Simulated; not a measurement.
# antiAuCu3-structured Pa₃Ga

The computed numbers are results of PBEsol, scalar-relativistic (collinear spin) in a plane-wave PAW code at 420 eV, 8×8×8 k-mesh, Gaussian smearing of 0.05 eV; PAW files: the program's generated set soft_2.

```cif
data_structure
_symmetry_space_group_name_H-M 'P 1'
_symmetry_Int_Tables_number 1
_cell_length_a 4.4396
_cell_length_b 4.4396
_cell_length_c 4.4396
_cell_angle_alpha 90.000
_cell_angle_beta 90.000
_cell_angle_gamma 90.000
_cell_volume 87.51
loop_
_atom_site_label
_atom_site_type_symbol
_atom_site_fract_x
_atom_site_fract_y
_atom_site_fract_z
_atom_site_occupancy
Pa1 Pa 0.00000 0.50000 0.50000 1
Pa2 Pa 0.50000 0.50000 0.00000 1
Pa3 Pa 0.50000 0.00000 0.50000 1
Ga1 Ga 0.00000 0.00000 0.00000 1
```

The cell came from substitution into a structure type; no database entry of this phase was matched, which doesn't show that none exists.

Magnetic state: non-magnetic, site spin moments none.

The cell above was scaled in volume, its shape and atoms being fixed by the lattice's symmetry. Energies are counted from the cell above.

Cell and atoms are those of this level's equilibrium.

```
V (Å³/atom)  ΔE (meV/atom)  P from the stress (GPa)
     21.002          13.05                     4.93
     21.439           3.16                     2.33
     21.877           0.00                    -0.01
     22.314           2.92                    -2.12
     22.752          11.35                    -4.02
```

Task: Do the energies and the pressures agree? Compare −ΔE/ΔV between neighbouring points (1 meV/Å³ = 0.1602 GPa) with the mean of their pressures.

Result: 
```json
{"interval (Å³/atom)": "21.00 to 21.44", "−ΔE/ΔV (GPa)": "3.6", "mean P (GPa)": "3.6"}
{"interval (Å³/atom)": "21.44 to 21.88", "−ΔE/ΔV (GPa)": "1.2", "mean P (GPa)": "1.2"}
{"interval (Å³/atom)": "21.88 to 22.31", "−ΔE/ΔV (GPa)": "-1.1", "mean P (GPa)": "-1.1"}
{"interval (Å³/atom)": "22.31 to 22.75", "−ΔE/ΔV (GPa)": "-3.1", "mean P (GPa)": "-3.1"}
```
They differ by 0.02 GPa at most.

Task: What do the two routes give for V0, B0 and B0′?

Result: A third-order Birch–Murnaghan fit of the energies: V0 = 21.88 Å³/atom, B0 = 111 GPa, B0′ = 4.0. A polynomial of P in ln V, with B = −dP/d ln V at P = 0: V0 = 21.87 Å³/atom, B0 = 111 GPa, B0′ = 4.2.

B0·V0 = 111.3 GPa × 21.88 Å³ = 15.20 eV/atom sets the scale: near the minimum ΔE ≈ ½ B0 V0 x², with x = V/V0 − 1, and a pressure of 1.1 GPa squeezes the volume by about 1 %. At the ends of the curve: x = −4.0 % predicts 12.2 meV/atom and the run gives 13.1; x = +4.0 % predicts 12.1 meV/atom and the run gives 11.4. Compression costs more and expansion less than the parabola says, since the crystal stiffens as it shrinks; B0′ measures that.

Spin–orbit coupling, which matters for such heavy elements, is left out. The starting moments died out; a magnetic state reached from other starts isn't excluded. The run is a metal.

Run times: 5 of the runs behind this (inputs of 4 atoms) took 12 to 33 s of wall time each (median 14 s), on 4 threads (processor not recorded). The program was a development build.
